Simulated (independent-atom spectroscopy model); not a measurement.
k-ratios are calculated against notional pure-element standards by Monte Carlo with 8000 tracks; absorption is included, secondary fluorescence is not, and H to Be give no line.

Q: At 20 keV and take-off angle 52.5° a compound of density 4.332 g/cm³ gives the k-ratios La Lα 0.522, Zn Kα 0.0462, Si Kα 0.0259, S Kα 0.269. It holds only these elements. What is its simplest formula?

A: The composition follows by iterating the matrix correction: La₆ZnSi₂S₁₄, with mass fractions La 59.4 %, Zn 4.7 %, Si 4.0 %, S 32.0 %. The matrix corrections, mass fraction over k-ratio, are La 1.14, Zn 1.01, Si 1.54, S 1.19; the escaping fractions of the generated X-rays are La 0.90, Zn 0.95, Si 0.49, S 0.67.

Run: 0.98 s of CPU time on 1 thread of Intel(R) Xeon(R) Processor @ 2.60GHz (shared host), peak memory 0.87 GiB. The time includes the standards where they had not yet been cached.
